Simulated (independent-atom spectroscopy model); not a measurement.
Cs₂Pt: electron backscattering and penetration

Material: Cs₂Pt, density 6.637 g/cm³ (from a DFT-relaxed cell). Simulated by single-scattering Monte Carlo in a thick homogeneous target (6000 tracks per energy, so values carry statistical noise): Dirac partial-wave elastic cross sections of free atoms and continuous slowing down by the Joy-Luo formula, without straggling or secondary electrons. Tracks are followed down to 3 % of the beam energy or 100 eV, whichever is larger.

Input settings:

```yaml
task: "sem"
elements: ["Cs", "Pt"]
counts: [2, 1]
density: 6.637   # g/cm^3
beam_energy: [3, 5, 50]   # keV
tilt: 0   # deg
```

Beam tilt 0° from the normal.

```
beam (keV)  backscatter coefficient  mean exit energy / beam energy  depth holding 99 % of tracks (nm)  median deposition depth (nm)  radius holding 90 % of exits (nm)
         3                     0.42                            0.74                                 95                            27                                 43
         5                     0.43                            0.75                                190                            53                                 89
        50                     0.46                            0.77                               6600                          1900                               3300
```

Run: 2.2 s of CPU time on 1 thread of Intel(R) Xeon(R) Processor @ 2.60GHz (shared host), peak memory 0.87 GiB.
